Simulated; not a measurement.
## B started on a Ti site and B started on a Ti site, 7.13 Å apart on the ideal sites in rutile TiO2, 72 atoms, charge 0

Method: DFT, PBEsol, PAW, plane waves.

Command:

```sh
dft run in.yaml --threads 2 --pin off --max-ram 30400MiB --runs-dir r --events-out ev --progress --plain --backend cuda --devices 0, --max-vram 18GiB
```

The input less its lattice and atoms:

```yaml
crystal:
  symmetry: { detect: false }
kpoints:
  mp_grid: { grid: [1, 1, 1], shift: [0.25, 0.25, 0.25] }
hamiltonian:
  xc: pbesol
scf:
  occupations: { method: fermi_dirac, width: 0.01 }
relax:
  f_tol: 0.03
  max_steps: 80
  escape_saddle: false
  adjacent_minimum: "off"
output:
  forces: true
  eigenvalues: true
  populations: true
```

Start:

```
B Ti O
1.0
     9.18283    0.00000    0.00000
     0.00000    9.18283    0.00000
     0.00000    0.00000    8.81661
B Ti O
2 22 48
Direct
  0.00286 0.99882 0.00112
  0.49816 0.50026 0.33376
  0.00095 0.00058 0.33337
  0.99924 0.00125 0.66905
  0.99771 0.49827 0.00200
  0.00138 0.50225 0.33662
  0.00117 0.50145 0.66751
  0.49674 0.99955 0.99682
  0.50238 0.00003 0.32982
  0.50034 0.99889 0.66733
  0.50134 0.50424 0.00453
  0.50221 0.50432 0.66314
  0.24902 0.24895 0.16814
  0.25210 0.24900 0.49835
  0.24956 0.24670 0.83347
  0.25239 0.75079 0.16803
  0.25108 0.75141 0.49840
  0.25059 0.75072 0.83033
  0.75063 0.24977 0.16416
  0.75014 0.25063 0.49881
  0.74763 0.24803 0.83293
  0.74875 0.75088 0.16086
  0.75333 0.75034 0.50146
  0.75398 0.75748 0.83308
  0.15016 0.15368 0.00154
  0.15242 0.15212 0.33318
  0.15724 0.15787 0.66908
  0.15039 0.65186 0.99950
  0.15215 0.65378 0.33552
  0.15101 0.65253 0.66579
  0.65118 0.15357 0.00134
  0.65414 0.15089 0.33218
  0.65335 0.15060 0.66852
  0.65193 0.65123 0.00027
  0.65711 0.65121 0.33278
  0.64897 0.65377 0.66243
  0.35044 0.34684 0.99678
  0.34804 0.35023 0.33258
  0.34656 0.35186 0.66453
  0.34698 0.84684 0.99969
  0.34908 0.84979 0.33754
  0.35387 0.84809 0.66224
  0.84513 0.34621 0.99867
  0.84950 0.34510 0.33563
  0.84728 0.34593 0.66797
  0.84360 0.84605 0.00156
  0.84894 0.84917 0.33268
  0.85235 0.85297 0.66585
  0.09825 0.40305 0.16820
  0.09737 0.40144 0.50218
  0.09718 0.39812 0.83244
  0.09469 0.90514 0.16886
  0.10019 0.90364 0.49899
  0.10060 0.90167 0.83373
  0.59876 0.40185 0.16434
  0.59910 0.40254 0.49767
  0.59836 0.40172 0.83353
  0.59970 0.90080 0.16410
  0.59650 0.89997 0.50009
  0.59939 0.90464 0.83646
  0.39931 0.09897 0.16795
  0.40335 0.09458 0.50027
  0.40288 0.09362 0.83474
  0.40234 0.60225 0.16738
  0.40424 0.59689 0.49826
  0.40219 0.59606 0.83470
  0.90261 0.09601 0.16366
  0.90122 0.09783 0.49912
  0.90271 0.09545 0.83030
  0.90418 0.59990 0.16352
  0.90371 0.59810 0.50378
  0.90313 0.59635 0.83667
```

Steps:

```csv
step,energy less the first (eV),largest force component (eV/Å)
start,0.000,2.244
1,-2.038,1.141
2,-2.968,1.317
3,-3.957,1.479
4,-4.947,1.636
5,-6.245,1.443
6,-7.533,1.625
7,-8.485,0.986
8,-8.800,0.266
9,-8.819,0.100
10,-8.824,0.022
```

End:

```
B Ti O
1.0
     9.18283    0.00000    0.00000
     0.00000    9.18283    0.00000
     0.00000    0.00000    8.81661
B Ti O
2 22 48
Direct
  0.05773 0.05736 0.09230
  0.44899 0.44861 0.42487
  0.99035 0.99019 0.34798
  0.99279 0.99306 0.68321
  0.00151 0.50223 0.99763
  0.00038 0.49994 0.33110
  0.99885 0.50015 0.66342
  0.50185 0.00163 0.99729
  0.50146 0.99918 0.33084
  0.50021 0.99855 0.66335
  0.50521 0.50493 0.01873
  0.50654 0.50694 0.68955
  0.26416 0.26351 0.17530
  0.23651 0.23549 0.50898
  0.25359 0.25394 0.83371
  0.25459 0.74997 0.16101
  0.25235 0.74526 0.49441
  0.24394 0.75563 0.82964
  0.75039 0.25413 0.16102
  0.74522 0.25247 0.49472
  0.75539 0.24424 0.82983
  0.74831 0.74779 0.16227
  0.73785 0.73703 0.49125
  0.76105 0.76099 0.83779
  0.15070 0.15030 0.01523
  0.15973 0.15956 0.33062
  0.14986 0.14928 0.67160
  0.14553 0.65774 0.99533
  0.14852 0.65603 0.32660
  0.15426 0.64659 0.65962
  0.65799 0.14528 0.99518
  0.65671 0.14798 0.32646
  0.64680 0.15410 0.65953
  0.65073 0.65035 0.99614
  0.65708 0.65678 0.32940
  0.64997 0.64989 0.66343
  0.34765 0.34734 0.99912
  0.35829 0.35783 0.34227
  0.34319 0.34302 0.67021
  0.34780 0.85249 0.99342
  0.35023 0.84702 0.33088
  0.35442 0.84106 0.65655
  0.85271 0.34771 0.99326
  0.84748 0.34983 0.33071
  0.84127 0.35425 0.65634
  0.84237 0.84208 0.99844
  0.84987 0.84962 0.32959
  0.84815 0.84798 0.66245
  0.10390 0.40639 0.16477
  0.09704 0.39960 0.49682
  0.09712 0.40011 0.83125
  0.10414 0.92732 0.15684
  0.10342 0.90049 0.49445
  0.10715 0.89601 0.81508
  0.60869 0.39094 0.14879
  0.57646 0.39744 0.48977
  0.59757 0.39950 0.83292
  0.59521 0.90083 0.16328
  0.59957 0.90385 0.49667
  0.59764 0.90269 0.82895
  0.40681 0.10354 0.16504
  0.40009 0.09660 0.49660
  0.40036 0.09691 0.83119
  0.39134 0.60829 0.14898
  0.39787 0.57610 0.48976
  0.39966 0.59738 0.83332
  0.92763 0.10392 0.15670
  0.90064 0.10329 0.49450
  0.89619 0.10741 0.81478
  0.90131 0.59496 0.16356
  0.90420 0.59910 0.49646
  0.90291 0.59737 0.82882
```

The run converged.

Time: 42 s of wall time on one NVIDIA H100 with 2 processor threads, on a host shared with other runs; peak host memory 1.2 GiB.

**Question.** How much energy did the relaxation gain, and which atom moved most?

**Answer.** 8.82 eV in 10 steps, from a start with small random displacements; atom 1 (B) moved 1.09 Å, the median atom 0.07 Å (drift of the whole cell removed).

The run had no spin, and a state with a moment may lie lower. The one k point has no symmetry partners, which can distort the end along one axis.
